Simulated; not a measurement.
Molecular dynamics on a 1×1×1 supercell (6 atoms) of TiAsTe (Immm), relaxed with r2SCAN. Forces come from PBEsol in a PAW code: Langevin thermostat and barostat (NPT), 1700 K, steps of 1 fs. Spin polarisation is off, nuclei are classical, and the run is far too short for thermal averages.

```yaml
crystal:
  lattice:
    - [-1.7975368774, 2.6333044754, 6.4306627968]
    - [1.7975368774, -2.6333044754, 6.4306627968]
    - [1.7975368774, 2.6333044754, -6.4306627968]
  atoms:
    - { symbol: Ti, position: [0.1177853399, 0.6177853399, 0.5] }
    - { symbol: Ti, position: [0.8822146601, 0.3822146601, 0.5] }
    - { symbol: Te, position: [0.2893341853, 0.2893341853, 0.0] }
    - { symbol: Te, position: [0.7106658147, 0.7106658147, 0.0] }
    - { symbol: As, position: [0.2530589559, 0.0, 0.2530589559] }
    - { symbol: As, position: [0.7469410441, 0.0, 0.7469410441] }
kpoints:
  mp_grid: { grid: [4, 4, 4] }
hamiltonian:
  xc: pbesol
scf:
  occupations: { method: fermi_dirac, width: 0.146 }
md:
  ensemble: npt_langevin
  temperature: 1700
  timestep: 1.0
  n_steps: 30
  initial_velocities: maxwell_boltzmann
  seed: 5722
```

Run as `dft run input.yaml --threads 4 --pin off --max-ram 4608MiB --backend cpu --events-out ev --progress --plain --runs-dir out`. It took 4.2 min on 4 threads of Arm Neoverse N1, on a shared host; peak host memory 0.67 GiB.

```
step  t (fs)  T (K)  free energy F from step 0 (meV/atom)  kinetic energy (meV/atom)  pressure (GPa)  volume (Å³/atom)  largest force (eV/Å)
   0       0   1417                                   0.0                      183.1           -2.22             20.29                  0.13
   1       1   1408                                   0.5                      182.0           -2.19             20.30                  0.22
   2       2   1266                                   1.4                      163.6           -2.23             20.30                  0.32
   3       3   1381                                   2.6                      178.5           -2.05             20.29                  0.42
   4       4   1362                                   4.2                      176.0           -1.94             20.29                  0.53
   5       5   1194                                   6.1                      154.3           -1.93             20.28                  0.62
   6       6   1187                                   8.3                      153.4           -1.79             20.27                  0.71
   7       7   1243                                  10.8                      160.6           -1.57             20.26                  0.79
   8       8   1125                                  13.6                      145.4           -1.45             20.25                  0.88
   9       9   1112                                  16.8                      143.7           -1.26             20.24                  0.95
  10      10   1191                                  20.6                      154.0           -0.99             20.23                  1.04
  11      11   1153                                  24.8                      149.0           -0.76             20.22                  1.13
  12      12   1149                                  29.5                      148.6           -0.47             20.21                  1.22
  13      13   1184                                  34.7                      153.0           -0.11             20.19                  1.32
  14      14   1260                                  40.4                      162.9            0.30             20.17                  1.43
  15      15   1135                                  46.3                      146.7            0.55             20.15                  1.53
  16      16   1236                                  52.5                      159.7            0.91             20.14                  1.63
  17      17   1118                                  58.8                      144.5            1.08             20.14                  1.76
  18      18   1213                                  65.3                      156.8            1.35             20.14                  1.88
  19      19   1339                                  72.1                      173.1            1.66             20.15                  1.99
  20      20   1230                                  79.2                      159.0            1.79             20.16                  2.11
  21      21   1060                                  86.2                      137.0            1.85             20.18                  2.22
  22      22    952                                  93.1                      123.0            1.93             20.20                  2.32
  23      23    872                                 100.3                      112.7            2.06             20.22                  2.43
  24      24    863                                 107.7                      111.5            2.27             20.23                  2.54
  25      25    794                                 115.1                      102.7            2.41             20.24                  2.65
  26      26    585                                 121.6                       75.7            2.38             20.26                  2.74
  27      27    596                                 126.9                       77.1            2.47             20.28                  2.81
  28      28    531                                 131.6                       68.6            2.50             20.29                  2.86
  29      29    419                                 135.3                       54.2            2.44             20.31                  2.90
  30      30    443                                 137.8                       57.2            2.43             20.33                  2.92
```

The temperature starts at 1417 K, is lowest at step 29 (419 K, 29 fs) and ends at 443 K. The thermostat hasn't had time to restore it. The atoms start on their lattice sites with kinetic energy alone, so much of it first passes into potential energy. The first value is 5/6 of the setting, since velocities are drawn without the motion of the centre of mass and T is counted over all atoms.

Positions (Å) and forces (eV/Å) at step 30:
```
cell (Å): -1.799 2.635 6.435; 1.799 -2.635 6.435; 1.799 2.635 -6.435
Ti   1.631   0.047   1.481     2.349  -0.922   0.753
Ti  -0.149   2.658   5.011     1.378  -0.619  -1.764
Te   0.079  -0.004   3.593    -1.234  -0.027   1.562
Te  -0.083  -0.049   9.094     0.163   0.587   0.429
As   0.158   1.244   0.039    -2.124   1.950  -0.479
As  -0.052   4.026   0.079    -0.532  -0.968  -0.501
```
